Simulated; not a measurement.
InAs:
```
InAs
1.0
    0.00000     2.80007     2.80007
    2.80007     0.00000     2.80007
    2.80007     2.80007     0.00000
In As
1 1
Direct
  0.50000   0.50000   0.50000
  0.00000   0.00000   0.00000
```

Relaxed with LDA.

Task: Decompose the optical modes at the zone centre into irreducible representations, and say which are infrared and Raman allowed.

Result: Point group m-3m: Γ_opt = T1u. Infrared: T1u. Raman: none.

Task: Assign frequencies (DFPT, LDA (plane waves, PAW)).

Result: T1u 127 cm⁻¹.

Space group Fm-3m (rock salt). The first step of the workflow began from a Materials Project structure, measured or hypothetical; the Crystallography Open Database copy checked does not list it. It is not the phase usual at ambient conditions (space group No. 216). The LDA relaxation kept the symmetry of its start; of distortions, only those at the zone centre were tested. As this level gives no gap, phonon frequencies hold no LO–TO term and depend on the k-mesh and smearing (Fermi–Dirac, 0.1 eV here).

Potentials: the later of the program's two PAW sets.
